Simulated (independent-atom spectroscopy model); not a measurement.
NdAl₂Ga₂: electron backscattering and penetration

Material: NdAl₂Ga₂, density 5.726 g/cm³ (from a DFT-relaxed cell). Monte Carlo simulation with 6000 electron tracks, free-atom Dirac elastic cross sections and the Joy-Luo stopping power; no straggling, secondaries or channelling.

Beam tilt 0° from the normal.

```tsv
beam (keV)	backscatter coefficient	mean exit energy / beam energy	depth holding 99 % of tracks (nm)	median deposition depth (nm)	radius holding 90 % of exits (nm)
7	0.34	0.71	310	92	160
15	0.35	0.71	1000	310	560
50	0.35	0.72	7500	2300	4300
```

Run: 2.7 s of CPU time on 1 thread of Intel(R) Xeon(R) Processor @ 2.60GHz (shared host), peak memory 0.87 GiB.
